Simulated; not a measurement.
In:
```yaml
crystal:
  lattice:
    - [2.64654, -4.44260, 0.00000]
    - [2.64654, 4.44260, 0.00000]
    - [0.00000, 0.00000, 5.18987]
  atoms:
    - { symbol: In, position: [0.84330, 0.15670, 0.91682] }
    - { symbol: In, position: [0.34330, 0.65670, 0.58318] }
    - { symbol: In, position: [0.15670, 0.84330, 0.08318] }
    - { symbol: In, position: [0.65670, 0.34330, 0.41682] }
```

Relaxed with PBE. Special points in fractions of this cell's reciprocal vectors: Γ (0.000, 0.000, 0.000); Y (-0.500, 0.500, 0.000); C0 (-0.339, 0.661, 0.000); Σ0 (0.339, 0.339, 0.000); Z (0.000, 0.000, 0.500); A0 (0.339, 0.339, 0.500); E0 (-0.339, 0.661, 0.500); T (-0.500, 0.500, 0.500); S (0.000, 0.500, 0.000); R (0.000, 0.500, 0.500).

List the band energies nearest the Fermi level at these points for plane-wave PAW PBE.

In eV from the Fermi level; about four levels below and three above (degenerate sets whole), none deeper than 8.9 eV; points with the same levels are listed once.

```
k                     below                above
--  -----------------------  -------------------
Γ   -2.96 -2.05 -1.28 -0.42       0.65 0.93 1.09
Y   -3.86 -2.46 -1.54 -0.97       1.16 1.34 2.30
C0  -1.02 -0.64 -0.18 -0.12       0.94 1.96 2.06
Z   -7.39 -7.39 -0.87 -0.87  0.10 0.10 0.12 0.12
A0  -4.98 -4.98 -2.56 -2.56  3.09 3.09 3.92 3.92
T   -0.82 -0.82 -0.82 -0.82  5.25 5.25 6.02 6.02
S   -2.98 -2.98 -0.87 -0.87  0.80 0.80 3.24 3.24
R   -5.03 -5.03 -1.08 -1.08  0.49 0.49 5.52 5.52
```

Space group Cmce. The start of the workflow was typed in or built on a structure type; neither database checked (COD, Materials Project) lists it. It is not the phase usual at ambient conditions (space group No. 139). The cell was relaxed with PBE under the symmetry of its start; its stability against distortions is not shown here. The volume moved by 17 % from the start of the relaxation. Spin–orbit coupling is left out wherever it is not named.

Potentials: the earlier of the program's two PAW sets.
